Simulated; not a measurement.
Input file for the program:

Input:
```yaml
crystal:
  lattice:
    - [2.6050016555, 0.0, 0.0]
    - [-1.3025008277, 2.2559976105, 0.0]
    - [0.0, 0.0, 2.801]
  atoms:
    - { symbol: C, position: [0.5, 0.0, 0.0] }
    - { symbol: C, position: [0.0, 0.5, 0.6666666667] }
    - { symbol: C, position: [0.5, 0.5, 0.3333333333] }
kpoints:
  mp_grid: { grid: [10, 10, 9] }
hamiltonian:
  xc: r2scan
  pseudopotentials: { paw: { folder: ./paw }, kind: paw }
scf:
  occupations: { method: gaussian, width: 0.05 }
relax:
  f_tol: 0.02
  max_steps: 150
  cell: {}
output: { eigenvalues: true }
```

Output (shortened):

```
Pseudopotential: C, paw, valence charge 4
Functional definition: r2SCAN
Crystal: 3 atoms, lattice volume = 16.461 Å³
Basis set: ecut = 500 eV, 407 PW (Γ), exchange–correlation on 80×80×96 points (64 copies of the dense FFT grid, shifted against one another)
Bands: 10, of which v1, the nominal top of the filled ones, is band 6 counted from 1 (5 counted from 0)
Symmetry: 12 space group operations
Space group: P6222 (ITA 180), of the structure as read, at distance tolerance 2.5e-5 Å
k-points: 70 of 900 (time reversal used)
SCF iter   1: F=—  HF=-750.921887 eV  |F-HF|=—  |Δ(HF+E_count)|=         —  Δρ=1.16e-1  dr2=1.18e0  dr2_τ=4.98e-1  ethr=3.10e-3  ⟨swp⟩=4.8  Hψ=4133  notcnv=0
preconditioner: auto → none
SCF iter   2: F=—  HF=-751.067361 eV  |F-HF|=—  |Δ(HF+E_count)|=   1.45e-1  Δρ=5.54e-2  dr2=2.42e-1  dr2_τ=5.95e-3  ethr=3.10e-3  ⟨swp⟩=2.8  Hψ=1921  notcnv=0
SCF iter   3: F=—  HF=-751.113429 eV  |F-HF|=—  |Δ(HF+E_count)|=   4.61e-2  Δρ=3.76e-3  dr2=7.95e-4  dr2_τ=1.28e-4  ethr=2.01e-3  ⟨swp⟩=3.0  Hψ=1279  notcnv=0
SCF iter   4: F=—  HF=-751.113876 eV  |F-HF|=—  |Δ(HF+E_count)|=   4.47e-4  Δρ=3.32e-4  dr2=6.77e-6  dr2_τ=8.20e-7  ethr=6.63e-6  ⟨swp⟩=2.2  Hψ=964  notcnv=0
SCF iter   5: F=—  HF=-751.113878 eV  |F-HF|=—  |Δ(HF+E_count)|=   2.03e-6  Δρ=3.13e-5  dr2=3.87e-8  dr2_τ=4.77e-9  ethr=8.33e-10  ⟨swp⟩=5.1  Hψ=4347  notcnv=0
SCF iter   6: F=-751.113879 eV  HF=-751.113879 eV  |F-HF|=5.58e-10  |Δ(HF+E_count)|=   8.16e-8  Δρ=3.42e-6  dr2=4.04e-10  dr2_τ=5.76e-11  ethr=3.23e-10  ⟨swp⟩=2.3  Hψ=2539  notcnv=0
SCF 1 converged in 6 iterations: F = -751.113879 eV  dr2 = 4.04e-10
relax step   1: F+E_penalty+E_count = -751.11387851 eV  Δ(F+E_penalty+E_count) = +0.000e0 eV  max|allowed force component| = 2.714e-16 eV/Å  Δτ_max = 0.0000 Å  P = -1.734 GPa  Ω = 16.461 Å³  (6 SCF iters, dr2 threshold 1.00e-7 eV, accepted)
Crystal: 3 atoms, lattice volume = 16.421 Å³
iter 1 solved again at ethr=3.30e-7 eV; its pass at ethr=3.10e-3 eV (dr2=3.96e-5 eV) is discarded
SCF iter   1: F=—  HF=-751.114153 eV  |F-HF|=—  |Δ(HF+E_count)|=         —  Δρ=5.62e-4  dr2=3.65e-5  dr2_τ=5.07e-5  ethr=3.30e-7  ⟨swp⟩=2.5  Hψ=5318  notcnv=0
preconditioner: auto → none
SCF iter   2: F=—  HF=-751.114212 eV  |F-HF|=—  |Δ(HF+E_count)|=   5.91e-5  Δρ=2.74e-4  dr2=8.16e-6  dr2_τ=2.69e-7  ethr=3.04e-7  ⟨swp⟩=2.0  Hψ=1105  notcnv=0
SCF iter   3: F=-751.114213 eV  HF=-751.114213 eV  |F-HF|=2.01e-8  |Δ(HF+E_count)|=   6.02e-7  Δρ=2.37e-5  dr2=6.32e-8  dr2_τ=3.76e-9  ethr=2.50e-9  ⟨swp⟩=3.3  Hψ=3062  notcnv=0
SCF 2 converged in 3 iterations: F = -751.114213 eV  dr2 = 6.32e-8
relax step   2: F+E_penalty+E_count = -751.11421264 eV  Δ(F+E_penalty+E_count) = -3.341e-4 eV  max|allowed force component| = 5.181e-16 eV/Å  Δτ_max = 0.0000 Å  P = -0.638 GPa  Ω = 16.421 Å³  energy of the carried Pulay correction = +1.083e-5 eV  (3 SCF …
Crystal: 3 atoms, lattice volume = 16.403 Å³
iter 1 solved again at ethr=3.46e-8 eV; its pass at ethr=3.10e-3 eV (dr2=4.15e-6 eV) is discarded
SCF iter   1: F=—  HF=-751.114294 eV  |F-HF|=—  |Δ(HF+E_count)|=         —  Δρ=1.81e-4  dr2=3.65e-6  dr2_τ=9.39e-6  ethr=3.46e-8  ⟨swp⟩=2.2  Hψ=5333  notcnv=0
preconditioner: auto → none
SCF iter   2: F=—  HF=-751.114305 eV  |F-HF|=—  |Δ(HF+E_count)|=   1.03e-5  Δρ=9.50e-5  dr2=9.36e-7  dr2_τ=3.22e-8  ethr=3.04e-8  ⟨swp⟩=2.2  Hψ=1119  notcnv=0
SCF iter   3: F=-751.114305 eV  HF=-751.114305 eV  |F-HF|=4.10e-9  |Δ(HF+E_count)|=   1.06e-7  Δρ=1.16e-5  dr2=1.51e-8  dr2_τ=1.04e-9  ethr=2.50e-9  ⟨swp⟩=5.7  Hψ=3477  notcnv=0
SCF 3 converged in 3 iterations: F = -751.114305 eV  dr2 = 1.51e-8
relax step   3: F+E_penalty+E_count = -751.11430472 eV  Δ(F+E_penalty+E_count) = -9.208e-5 eV  max|allowed force component| = 1.974e-16 eV/Å  Δτ_max = 0.0000 Å  P = -0.187 GPa  Ω = 16.403 Å³  energy of the carried Pulay correction = +1.535e-5 eV  (3 SCF …
Crystal: 3 atoms, lattice volume = 16.396 Å³
iter 1 solved again at ethr=5.72e-9 eV; its pass at ethr=3.10e-3 eV (dr2=6.86e-7 eV) is discarded
SCF iter   1: F=—  HF=-751.114312 eV  |F-HF|=—  |Δ(HF+E_count)|=         —  Δρ=7.24e-5  dr2=6.03e-7  dr2_τ=1.54e-6  ethr=5.72e-9  ⟨swp⟩=2.3  Hψ=5311  notcnv=0
preconditioner: auto → none
SCF iter   2: F=-751.114313 eV  HF=-751.114313 eV  |F-HF|=2.66e-9  |Δ(HF+E_count)|=   1.65e-6  Δρ=3.78e-5  dr2=1.52e-7  dr2_τ=5.11e-9  ethr=2.50e-9  ⟨swp⟩=2.5  Hψ=2569  notcnv=0
SCF 4 converged in 2 iterations: F = -751.114313 eV  dr2 = 1.52e-7
relax step   4: F+E_penalty+E_count = -751.11431332 eV  Δ(F+E_penalty+E_count) = -8.597e-6 eV  max|allowed force component| = 2.467e-16 eV/Å  Δτ_max = 0.0000 Å  P = +0.001 GPa  Ω = 16.396 Å³  energy of the carried Pulay correction = +1.722e-5 eV  (2 SCF …
Crystal: 3 atoms, lattice volume = 16.396 Å³
iter 1 solved again at ethr=1.46e-8 eV; its pass at ethr=3.10e-3 eV (dr2=1.76e-6 eV) is discarded
SCF iter   1: F=—  HF=-751.114292 eV  |F-HF|=—  |Δ(HF+E_count)|=         —  Δρ=3.79e-5  dr2=1.51e-7  dr2_τ=8.19e-9  ethr=1.46e-8  ⟨swp⟩=3.4  Hψ=6430  notcnv=0
preconditioner: auto → none
SCF iter   2: F=—  HF=-751.114292 eV  |F-HF|=—  |Δ(HF+E_count)|=   9.24e-9  Δρ=1.73e-5  dr2=2.84e-8  dr2_τ=1.43e-9  ethr=1.26e-9  ⟨swp⟩=1.7  Hψ=788  notcnv=0
SCF iter   3: F=—  HF=-751.114292 eV  |F-HF|=—  |Δ(HF+E_count)|=   8.49e-9  Δρ=1.72e-6  dr2=1.42e-10  dr2_τ=1.02e-11  ethr=2.36e-10  ⟨swp⟩=2.5  Hψ=1130  notcnv=0
SCF iter   4: F=-751.114292 eV  HF=-751.114292 eV  |F-HF|=2.27e-13  |Δ(HF+E_count)|=  1.59e-10  Δρ=9.12e-8  dr2=6.75e-13  dr2_τ=1.25e-13  ethr=1.00e-12  ⟨swp⟩=6.8  Hψ=3581  notcnv=0
SCF 5 converged in 4 iterations: F = -751.114292 eV  dr2 = 6.75e-13
relax step   5: F+E_penalty+E_count = -751.11429229 eV  Δ(F+E_penalty+E_count) = +2.103e-5 eV  max|allowed force component| = 2.082e-16 eV/Å  Δτ_max = 0.0000 Å  P = +0.003 GPa  Ω = 16.396 Å³  stress off target by 3.36e-3 GPa  SCF on the basis re-selected at …
basis re-selected at this cell: Δ(F+E_penalty+E_count) = +2.103e-5 eV, ΔP = +0.002 GPa vs the last step
the relaxation is at rest under the 12 symmetry operations that the run kept from its start: a minimum is not shown …
SCF converged after 4 iterations
Stability not checked: this state was not tested for a lower state beside it, because too few of the mixer's solves of this state at the end of the SCF gave a …
Free energy (F): -751.114292 eV
Harris-Foulkes:  -751.114292 eV  (|F-HF|=2.27e-13)
Internal energy: -751.114292 eV  (E = F + TS)
E sigma→0 (E₀):  -751.114292 eV
Fermi energy:    15.800315 eV
--- Per-component energies (eV) ---
  E_band       = 58.964016
  E_kinetic    = 264.623894
  E_local      = -124.696758  (includes V_loc(G=0)·N_el)
  E_nonlocal   = 68.487800
  E_hartree    = 27.238149
  E_xc         = -139.714210
  E_vxc        = -191.817689  (∫ρ·V_xc dr)
  E_paw        = -303.616991  (= ΣΔE_a)
  E_vpaw       = -22.052285  (= ΣTr[D̂ρ^β])
  E_aug_tail   = 0.000003  (compensation charges beyond the density's cutoff)
  E_vtau       = 9.942745  (kinetic-family band-sum trace: ∫τ·v_τ [+ j·A + Jᵃ·Aᵃ] dr)
  E_ewald      = -543.361858
  E_core_change = -0.074322  (= ΣΔE_core)
  E_smearing   =  0.000000  (= −TS)
  E_closure    = 0.000000  (closes the sum)
  Σ components = -751.114292   (vs F -751.114292, Δ=0.00e0)
  [band-id]    e_kinetic+e_local+e_nonlocal+2·e_hartree+e_vxc+e_vpaw+e_augmentation_tail+e_vtau = 58.964009   (vs E_band 58.964016, Δ=-6.98e-6)
--- Forces (eV/Å), atoms counted from 1 ---
  atom   1  C      0.00000000     0.00000000     0.00000000
  atom   2  C      0.00000000     0.00000000     0.00000000
  atom   3  C      0.00000000     0.00000000     0.00000000
  max |Σ_I F_I| component: 1.85e-16 eV/Å
--- Stress (GPa, compression-positive) ---
        0.003360       0.000000       0.000000
        0.000000       0.003360       0.000000
        0.000000       0.000000       0.003202
  P = ⅓ Tr σ = 0.0033 GPa (0.033 kbar)
--- Band table (eV; the first three rows and the last of 70) ---
  k-point 0: bands = ["-8.9289", "6.1785", "6.1785", "7.8490", "12.7858", "12.7858", "21.9597", "21.9597", "24.7238", "25.1017"]
  k-point 1: bands = ["-8.7289", "3.3012", "8.0478", "9.0386", "12.6892", "13.0202", "21.6070", "22.6113", "22.6949", "24.5299"]
  k-point 2: bands = ["-8.1296", "0.5861", "8.6356", "11.6065", "12.7356", "13.2428", "20.5661", "21.5514", "23.3963", "24.0344"]
  k-point 69: bands = ["0.1205", "1.5150", "2.1284", "3.5764", "5.8519", "7.5127", "23.3435", "24.7070", "25.4759", "25.6488"]
--- Relaxed structure (4 steps of the walk, 4 accepted, 1 SCFs on fresh bases) ---
  F+E_penalty+E_count = -751.11429229 eV   max|allowed force component| = 2.082e-16 eV/Å   (the final SCF, on the basis selected at the relaxed cell)
  cell:  # Å, volume = 16.3961 Å³
    - [2.6004902022405694, -2.8817508157510246e-11, 0.0]
    - [-1.300245101095328, 2.2520905774472744, 0.0]
    - [0.0, 1.1513757451156094e-19, 2.7996284890821554]
  atoms:
    - { symbol: C, position: [0.4999999999999999, 0.0, 0.0] }
    - { symbol: C, position: [2.773853403129492e-17, 0.5, 0.6666666666666666] }
    - { symbol: C, position: [0.5, 0.5, 0.3333333333333333] }
```

Cost: around 13 core-seconds (rough) on shared cores.

Space group P6_222. The start of the workflow was typed in or built on a structure type; neither database checked (COD, Materials Project) lists it. It is not the phase usual at ambient conditions (space group No. 194, 227). The r²SCAN relaxation kept the symmetry of its start; its stability against distortions is not shown here.

Potentials: the earlier of the program's two PAW sets. The files were generated under PBE; for other functionals the program regenerates the frozen cores, and for LDA and PBEsol the local potential too.

The program is a plane-wave DFT code.
